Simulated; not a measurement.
GeSe (rock salt), conventional cell a = b = c = 5.561 Å, α = β = γ = 90.00°. The calculation uses the primitive cell of 2 atoms, to which meshes and values per cell refer.

This relaxed cell (volume V₀) is scaled evenly in all directions, its shape held. Symmetry pins the atoms to their sites.

Level of theory: PBEsol (plane waves to 420 eV, PAW, scalar-relativistic). k mesh 10×10×10 (Γ-centred), Fermi-Dirac smearing 0.05 eV. The energy includes the smearing's −TS. Stress and pressure are positive under compression. GeSe was relaxed with its symmetry unable to fall. This structure of GeSe comes from the Materials Project and wasn't matched to a measured cell, so whether it has been observed is unchecked; the measured ambient cells at hand have space group No. 62. ΔE is measured from the relaxed starting cell.

The scan covers V/V₀ from 0.940 to 1.060 in 13 points.

What is ΔE at V/V₀ = 1.060?

14.5 meV/atom.

What pressure does the cell carry at V/V₀ = 0.940?

4.68 GPa.

What is ΔE at V/V₀ = 0.940?

17.9 meV/atom.

(A scan under strain: stresses follow from slopes of the energy per volume, elastic moduli from its curvatures.)
